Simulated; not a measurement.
RbVF3 (cubic perovskite, space group No. 221) at seven volumes, r²SCAN (plane waves, PAW), atoms relaxed at each in a fixed cubic cell. One row is withheld.

```tsv
V (Å³/atom)	P (GPa)	gap on the k-mesh (eV)
13.197	9.16	2.99
13.633	?	?
14.068	2.55	2.83
14.503	0.00	2.77
14.938	-2.14	2.71
15.373	-3.95	2.67
15.808	-5.48	2.64
```

### Question
Fit the shown pressures and predict the withheld one.

### Answer
Third-order Birch–Murnaghan: P = (3/2)B₀(x^(7/2) − x^(5/2))[1 + (3/4)(B′ − 4)(x − 1)] with x = (V₀/V)^(2/3). Least squares on the six rows gives V₀ = 14.504 Å³/atom, B₀ = 77.76 GPa, B′ = 4.67. At V = 13.633, x = 1.0422 and P = 5.57 GPa. The run itself gave 5.57 GPa.

### Question
Do the same for the gap.

### Answer
A parabola in y = ln(V/V₀) gives E_g = 2.77 + (-1.9)y + (5)y² eV; with unrounded coefficients, y = -0.0619 gives 2.90 eV. The run gave 2.90 eV.

Space group Pm-3m (cubic perovskite). The workflow started from a Materials Project entry (that database holds measured and hypothetical structures alike); the Crystallography Open Database files this formula in space group No. 221, but the cells were not matched. Its standing as an ambient phase is unchecked. The r²SCAN relaxation kept the symmetry of its start, as lowered by the spin order; whether a distortion lowers the energy is not shown. Magnetic state: antiferromagnetic, chosen from 3 collinear starts compared on coarse meshes (ties went to the first, and starts can fall back to one state), not a proven ground state. Other orbital occupations within this spin state were not tried. No Hubbard U is applied. Spin–orbit coupling is left out wherever it is not named.

Potentials: the later of the program's two PAW sets.
